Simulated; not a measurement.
## How long does this run take?

```yaml
crystal:
  lattice:
    - [5.275256, -3.113264, 0.0]
    - [5.275256, 3.113264, 0.0]
    - [-5.015322, 0.0, 10.81104]
  atoms:
    - { symbol: Li, position: [0.556148, 0.824541, 0.324484] }
    - { symbol: Li, position: [0.824541, 0.556148, 0.824484] }
    - { symbol: Li, position: [0.175459, 0.443852, 0.175516] }
    - { symbol: Li, position: [0.443852, 0.175459, 0.675516] }
    - { symbol: Ti, position: [0.927362, 0.249125, 0.442175] }
    - { symbol: Ti, position: [0.750875, 0.072638, 0.057825] }
    - { symbol: Ti, position: [0.249125, 0.927362, 0.942175] }
    - { symbol: Ti, position: [0.072638, 0.750875, 0.557825] }
    - { symbol: S, position: [0.71218, 0.714305, 0.039033] }
    - { symbol: S, position: [0.714305, 0.71218, 0.539033] }
    - { symbol: S, position: [0.187453, 0.979126, 0.137563] }
    - { symbol: S, position: [0.643908, 0.356092, 0.25] }
    - { symbol: S, position: [0.020874, 0.812547, 0.362437] }
    - { symbol: S, position: [0.979126, 0.187453, 0.637563] }
    - { symbol: S, position: [0.356092, 0.643908, 0.75] }
    - { symbol: S, position: [0.812547, 0.020874, 0.862437] }
    - { symbol: S, position: [0.285695, 0.28782, 0.460967] }
    - { symbol: S, position: [0.28782, 0.285695, 0.960967] }
kpoints:
  mp_grid: { grid: [6, 6, 3] }
scf:
  occupations: { method: fermi_dirac, width: 0.02 }
hamiltonian:
  xc: r2scan
  pseudopotentials: { kind: paw }
output:
  forces: true
  stress: true
  populations: true
  efg:
    quadrupole_moments_barn: { Li: -0.0401, Ti: 0.247, S: -0.0694 }
    contact_densities: true
  write_density: true
  write_potential: true
  elf: true
  volumetric_format: npy
```

```sh
dft run input.yaml --threads 1 --pin off --max-ram 2560MiB --backend cpu --events-out ev --progress --plain --runs-dir out
```

It runs on 1 thread of Arm Neoverse V1 (aarch64; 8 cores open to the job, memory cap 2.5 GiB, no GPU), a shared host with a load of 0.4 a core.

Problem. How much time and memory should be set aside?

Solution. About 3.2 min of wall time (3.2 min of CPU time) and 1.7 GiB. The run holds 120 valence electrons in 78 bands, about 9027 plane waves a k-point and 34 irreducible k-points, and took 9 SCF iterations. Times on a shared host vary by tens of per cent.
